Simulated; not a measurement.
MoS2 with an S vacancy: field gradients at two levels of theory

Cell: a supercell of MoS2 (space group P6_3/mmc) built from a COD entry, with the ions relaxed around the defect (PBE).

```cif
data_Mo18S35
_symmetry_space_group_name_H-M 'P3m1'
_symmetry_Int_Tables_number 156
_cell_length_a 9.5070
_cell_length_b 9.5070
_cell_length_c 12.3240
_cell_angle_alpha 90.000
_cell_angle_beta 90.000
_cell_angle_gamma 120.000
loop_
_atom_site_label
_atom_site_type_symbol
_atom_site_symmetry_multiplicity
_atom_site_Wyckoff_symbol
_atom_site_fract_x
_atom_site_fract_y
_atom_site_fract_z
Mo1 Mo 1 a 0.0000 0.0000 0.2492
Mo2 Mo 6 e 0.0000 0.3333 0.2493
Mo6 Mo 1 b 0.3333 0.6667 0.2494
Mo8 Mo 1 c 0.6667 0.3333 0.2497
Mo10 Mo 3 d 0.1089 0.8911 0.7532
Mo12 Mo 3 d 0.1110 0.5555 0.7481
Mo14 Mo 3 d 0.4414 0.2207 0.7511
S19 S 6 e 0.9994 0.3261 0.6244
S23 S 1 b 0.3333 0.6667 0.6217
S25 S 1 c 0.6667 0.3333 0.6257
S27 S 3 d 0.1110 0.8890 0.1232
S29 S 3 d 0.1112 0.5556 0.1233
S31 S 3 d 0.4446 0.2223 0.1234
S36 S 1 a 0.0000 0.0000 0.8785
S37 S 6 e 0.0031 0.3345 0.8769
S41 S 1 b 0.3333 0.6667 0.8733
S43 S 1 c 0.6667 0.3333 0.8761
S45 S 3 d 0.1111 0.8889 0.3758
S47 S 3 d 0.1111 0.5555 0.3758
S49 S 3 d 0.4441 0.2221 0.3759
```

One atom of each set is listed.

First run. Computed with an electronic-structure code: DFT, PBE, plane waves and PAW, scalar-relativistic, 420 eV cutoff, Γ-centred 3×3×2 k-points, Fermi–Dirac smearing 0.01 eV, cell charge +2.

| site | V_zz (10²¹ V/m²) | η |
| --- | --- | --- |
| Mo2 | -6.82 | 0.01 |
| Mo8 | -6.69 | 0.00 |
| Mo10 | -10.65 | 0.43 |
| Mo12 | -6.05 | 0.10 |
| Mo14 | -7.70 | 0.03 |
| S19 | -4.04 | 0.48 |
| S25 | -5.70 | 0.00 |
| S27 | -4.47 | 0.00 |
| S29 | -4.57 | 0.00 |
| S31 | -4.54 | 0.02 |
| S36 | -3.68 | 0.00 |
| S37 | -5.20 | 0.40 |
| S41 | -4.85 | 0.00 |
| S43 | -4.70 | 0.00 |

Second run. The same atoms and settings, except that the functional is r2SCAN and the cutoff is 500 eV.

Task: What does the second run give?

Result: 

```
site    V_zz     η  change of V_zz
 Mo2   -6.88  0.01           -0.06
 Mo8   -6.77  0.00           -0.08
Mo10  -10.91  0.43           -0.26
Mo12   -6.03  0.10           +0.02
Mo14   -7.73  0.02           -0.03
 S19   -4.06  0.44           -0.02
 S25   -5.79  0.00           -0.09
 S27   -4.57  0.00           -0.10
 S29   -4.65  0.00           -0.08
 S31   -4.65  0.02           -0.11
 S36   -3.82  0.00           -0.14
 S37   -5.31  0.40           -0.11
 S41   -5.03  0.00           -0.18
 S43   -4.81  0.00           -0.11
```

The largest change of V_zz is on Mo10, from -10.65 to -10.91. In per cent, |V_zz| changes by 0 to +2 on Mo, 0 to +4 on S (all sites that start above 2). The table leaves out 6 of the 20 sites, with |V_zz| up to 6.84; their tensors move by 0.06 at most along any direction. The statements above cover all sites.

The run isn't spin-polarised, and a state with spin may lie lower. The defect repeats with the cell of 53 atoms, so it feels its images: sites between two images don't show the values beside a lone defect, and zeros or small values of η there can come from the images' arrangement. Mo and S carry a gradient in the pure host already, so the values there aren't the defect's effect alone. The relaxation keeps the symmetry of the vacancy's site, so distortions that break it, Jahn–Teller ones too, aren't explored. A uniform background compensates the cell's charge. The defect cell has no gap above 0.1 eV on its mesh, so the values can hang on the smearing and the k-mesh. Without spin–orbit coupling (the program notes it for Mo) the gradients can shift by some per cent, and by up to a factor of two, as the program warns.

Timing: of two timed runs behind this (inputs of 53 atoms), the shorter took 1.8 min of wall time and the longer 3.5 min, on 4 threads of AMD EPYC 9B45 (Zen 5) or Arm Neoverse V2. Launch command: `dft run input.yaml --threads 4 --pin off --max-ram 8192MiB --backend cpu --events-out ev --progress --plain --runs-dir out`. The machines were shared, and the program was a development build.
